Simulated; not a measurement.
**Cr in Fd-3m**

Space group Fd-3m, origin choice 1 (No. 227); a = b = c = 5.094 Å, α = β = γ = 90.00°

```
atom  site  symmetry       x       y       z
----  ----  --------  ------  ------  ------
Cr      8a      -43m  0.0000  0.0000  0.0000
```

### Question
Do the factor-group analysis of the Γ-point phonons.

### Answer
Point group m-3m, 2 atoms in the primitive cell, 6 modes. Γ = T2g + T1u. Acoustic: T1u. IR active: none. Raman active: T2g. Silent: none. (Labels as in phonopy's character tables, standard setting.)

Relaxed structure: PBE, not spin-polarised, no dispersion term. This is a model phase: the elements were set into a structure type, and it need not exist. Worked out with spglib and pymatgen to 0.01 Å.
